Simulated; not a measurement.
TiAl (CsCl type)

```yaml
crystal:
  lattice:
    - [3.12450, 0.00000, 0.00000]
    - [0.00000, 3.12450, 0.00000]
    - [0.00000, 0.00000, 3.12450]
  atoms:
    - { symbol: Ti, position: [0.00000, 0.00000, 0.00000] }
    - { symbol: Al, position: [0.50000, 0.50000, 0.50000] }
```

The slice is a {100} plane (indices of the conventional cell) through the point (0.500, 0.500, 0.500) (fractional), spanned by u = [100] and v = [010] in vectors of this cell: u (3.12 Å) and v (3.12 Å, at 90° to u). It covers one period; positions are fractions (u, v).

All values below come from LDA (plane waves to 420 eV, PAW, scalar-relativistic). k mesh 15×15×15. These are valence fields of a PAW run, semicore shells included where kept as valence: close to a nucleus they are smooth pseudo fields. This structure of TiAl comes from the Materials Project and wasn't matched to a measured cell, so whether it has been observed is unchecked; the measured ambient cells at hand have space group No. 123. TiAl is run without spin polarisation. TiAl was relaxed with its symmetry unable to fall.

Task: Predict the map of the valence electron density on the slice.

Result: 
```
|000011225577999999999999999999999999997755221100|
|111111335588999999999999889999999999998855331111|
|222233557788999999999988888899999999998877553322|
|445555778899999999998888888888999999999988775555|
|777788889999999999888888888888889999999999888877|
|999999999999999999888888888888889999999999999999|
|999999999999999988888888888888888899999999999999|
|999999999999998888888888888888888888999999999999|
|999999999988888888888888888888888888888899999999|
|999999998888888888888888888888888888888888999999|
|999999888888888888888888888888888888888888889999|
|999988888888888888888888888888888888888888888899|
|999999888888888888888888888888888888888888889999|
|999999998888888888888888888888888888888888999999|
|999999999988888888888888888888888888888899999999|
|999999999999998888888888888888888888999999999999|
|999999999999999988888888888888888899999999999999|
|999999999999999999888888888888889999999999999999|
|777788889999999999888888888888889999999999888877|
|445555778899999999998888888888999999999988775555|
|222233557788999999999988888899999999998877553322|
|111111335588999999999999889999999999998855331111|
|000011225577999999999999999999999999997755221100|
|000011224477999999999999999999999999997744221100|
```
Scale: ten equal steps from -1.21 (start of '0') to -0.62 (end of '9'), in the order '0123456789'. Values: log₁₀ of the valence density in e/Å³. The map has 24 points along u (two characters each, u = 0 at the left) and 24 along v (v = 0 in the bottom row). The scale is logarithmic, as a density can span decades between atoms and voids.
